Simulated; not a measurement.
Data:

Ga₂Se₃:
```yaml
crystal:
  lattice:
    - [3.32524, 5.82480, 0.00000]
    - [-3.32524, 5.82480, 0.00000]
    - [-2.14449, 0.00000, 6.28112]
  atoms:
    - { symbol: Ga, position: [0.27887, 0.21834, 0.50498] }
    - { symbol: Ga, position: [0.78166, 0.72113, 0.00498] }
    - { symbol: Ga, position: [0.58579, 0.58569, 0.50119] }
    - { symbol: Ga, position: [0.41431, 0.41421, 0.00119] }
    - { symbol: Se, position: [0.74902, 0.40675, 0.88922] }
    - { symbol: Se, position: [0.59325, 0.25098, 0.38922] }
    - { symbol: Se, position: [0.21100, 0.95378, 0.35822] }
    - { symbol: Se, position: [0.04622, 0.78900, 0.85822] }
    - { symbol: Se, position: [0.90303, 0.62268, 0.39398] }
    - { symbol: Se, position: [0.37732, 0.09697, 0.89398] }
```

This is the PBEsol-relaxed structure.

**Question.** All from PBEsol (plane waves, PAW), unless another level is named. Predict the formation energy from the elements (no fitted shifts).

**Answer.** -0.56 eV/atom.

**Question.** Give the electron effective mass.

**Answer.** 0.11, 0.14, 0.14 mₑ (principal values).

**Question.** And the gap with spin–orbit coupling?

**Answer.** 1.03 eV.

**Question.** Predict the band gap.

**Answer.** 1.08 eV (direct).

**Question.** Predict the valence-band maximum.

**Answer.** at Γ.

Space group Cc. The first step of the workflow began from a Materials Project structure, measured or hypothetical; the Crystallography Open Database files this formula in space group No. 9, but the cells were not matched. Its standing as an ambient phase is unchecked. The PBEsol relaxation kept the symmetry of its start; whether a distortion lowers the energy is not shown. The references are the lowest solids computed at this level, not always the standard phases. Spin–orbit coupling is left out wherever it is not named.

Potentials: the later of the program's two PAW sets.
